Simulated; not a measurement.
A starting guess for ReW:

```
CELL_PARAMETERS angstrom
      2.82067     0.00000     0.00000
      0.00000     2.82067     0.00000
      0.00000     0.00000     3.69710
ATOMIC_POSITIONS crystal
  W  0.50000 0.50000 0.50000
  Re 0.00000 0.00000 0.00000
```

Problem. What pressure does PBEsol in a plane-wave PAW code find here?

Solution. 13.7 GPa.

Problem. Cell and atoms are relaxed under the start's symmetry. What changes?

Solution. The volume grows by 3.6 % and the energy changes by -27 meV/atom; space group P4/mmm. Structure at the end of this first relaxation, on a coarse k-mesh:
```
CELL_PARAMETERS angstrom
      2.79799     0.00000     0.00000
      0.00000     2.79799     0.00000
      0.00000     0.00000     3.89256
ATOMIC_POSITIONS crystal
  W  0.50000 0.50000 0.50000
  Re 0.00000 0.00000 0.00000
```

A made-up cell: these elements were put on the sites of a structure type; neither database checked (COD, Materials Project) lists it. Its standing as an ambient phase is unchecked. Symmetry was held in the PBEsol relaxation; its stability against distortions is not shown here. The run is not spin-polarised. Spin–orbit coupling is left out wherever it is not named.

Potentials: the earlier of the program's two PAW sets. The files were generated under PBE; for other functionals the program regenerates the frozen cores, and for LDA and PBEsol the local potential too.
